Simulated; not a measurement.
### Question
CaO (zinc blende, space group No. 216) is relaxed with DFT-PBEsol with PAW potentials. What lattice parameters of the conventional cell result?

### Answer
a = 5.179 Å.

### Question
Is it a metal or does it have a gap at this level?

### Answer
A gap of 3.27 eV, indirect.

Space group F-43m (zinc blende). The start of the workflow was typed in or built on a structure type; neither database checked (COD, Materials Project) lists it. It is not the phase usual at ambient conditions (space group No. 225). The cell was relaxed with PBEsol under the symmetry of its start; phonons on a q-mesh show no instability.

Potentials: the earlier of the program's two PAW sets. The files were generated under PBE; for other functionals the program regenerates the frozen cores, and for LDA and PBEsol the local potential too.
